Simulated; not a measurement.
Relaxed-ion elastic tensor of SiO₂ in space group Fd-3m (No. 227; Si on 8a, O on 16c) in GPa (Voigt order), r²SCAN in a plane-wave PAW code; density 1.97 g/cm³, 16.89 Å³ per atom.

```json
[
 {"": "1", "1": "199", "2": "137", "3": "137", "4": "0.0", "5": "0.0", "6": "0.0"},
 {"": "2", "1": "137", "2": "199", "3": "137", "4": "0.0", "5": "0.0", "6": "0.0"},
 {"": "3", "1": "137", "2": "137", "3": "199", "4": "0.0", "5": "0.0", "6": "0.0"},
 {"": "4", "1": "0.0", "2": "0.0", "3": "0.0", "4": "86.6", "5": "0.0", "6": "0.0"},
 {"": "5", "1": "0.0", "2": "0.0", "3": "0.0", "4": "0.0", "5": "86.6", "6": "0.0"},
 {"": "6", "1": "0.0", "2": "0.0", "3": "0.0", "4": "0.0", "5": "0.0", "6": "86.6"}
]
```

Task: Is the crystal mechanically stable?

Result: Yes: the smallest eigenvalue of C is 62.8 GPa.

Task: Work out the Voigt, Reuss and Hill averages.

Result: K_V = 158, K_R = 158, K_H = 158; G_V = 64.5, G_R = 50.8, G_H = 57.7 GPa.

Task: Give Young's modulus, Poisson's ratio, Pugh's ratio and the universal anisotropy index.

Result: E = 9KG/(3K + G) = 154 GPa; ν = 0.34; K/G = 2.73 (ductile by the Pugh limit of 1.75); A_U = 5G_V/G_R + K_V/K_R − 6 = 1.34.

Task: Estimate the sound speeds and the Debye temperature.

Result: v_l = √((K + 4G/3)/ρ) = 10900 m/s, v_t = √(G/ρ) = 5410 m/s, mean 6070 m/s; Θ = (h/k)(3n/4πV)^(1/3) v_m = 705 K.

Task: Give the Zener ratio and Young's modulus along [100], [110] and [111].

Result: A = 2C44/(C11 − C12) = 2.76; 1/E = S11 − 2(S11 − S12 − S44/2)Γ with Γ = 0, 1/4, 1/3 gives 88.3, 160, 219 GPa.

This is a known high-temperature phase of the composition, computed here at zero pressure and temperature. Symmetry was held in the r²SCAN relaxation. At this level the phase is dynamically unstable (imaginary phonons).

Potentials: the later of the program's two PAW sets.
